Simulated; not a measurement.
InSbO4:
```cif
data_InO4Sb
_chemical_formula_sum 'In1 Sb1 O4'
_space_group_name_H-M_alt 'P 1'
_space_group_IT_number 1
_cell_length_a 5.69683
_cell_length_b 5.69683
_cell_length_c 5.69683
_cell_angle_alpha 117.979
_cell_angle_beta 117.979
_cell_angle_gamma 93.538
loop_
_space_group_symop_operation_xyz
  'x, y, z'
loop_
_atom_site_label
_atom_site_type_symbol
_atom_site_fract_x
_atom_site_fract_y
_atom_site_fract_z
_atom_site_occupancy
In1 In 0.25000 0.75000 0.50000 1
Sb1 Sb 0.00000 0.00000 0.00000 1
O1 O 0.27032 0.35636 0.37280 1
O2 O 0.64364 0.01644 0.91396 1
O3 O 0.98356 0.89752 0.62720 1
O4 O 0.10248 0.72968 0.08604 1
```

Relaxed with r²SCAN.

### Question
Tabulate the valence density and the electron localisation function along the shortest Sb–O contact (1.87 Å), plane-wave PAW r²SCAN.

### Answer


```csv
distance from Sb (Å),density (e/Å³),ELF
0.19,14.02,0.02
0.28,11.81,0.02
0.37,9.25,0.03
0.47,6.70,0.06
0.56,4.48,0.10
0.66,2.80,0.15
0.75,1.71,0.21
0.84,1.16,0.28
0.94,1.00,0.39
1.03,1.10,0.53
1.12,1.35,0.67
1.22,1.76,0.74
1.31,2.39,0.74
1.40,3.29,0.70
1.50,4.45,0.60
1.59,5.78,0.47
1.68,7.10,0.34
```

The density is the valence pseudo-density with augmentation charge, so density and ELF within about 1 Å of a nucleus are not all-electron values.

Space group I-4. The start of the workflow was typed in or built on a structure type; neither database checked (COD, Materials Project) lists it. Whether it is the stable phase at ambient conditions was not checked. The cell was relaxed with r²SCAN under the symmetry of its start; its stability against distortions is not shown here. The volume moved by 22 % from the start of the relaxation. Scalar-relativistic: spin–orbit coupling is off unless named, which matters more the heavier the elements.

Potentials: the earlier of the program's two PAW sets. The files were generated under PBE; for other functionals the program regenerates the frozen cores, and for LDA and PBEsol the local potential too.
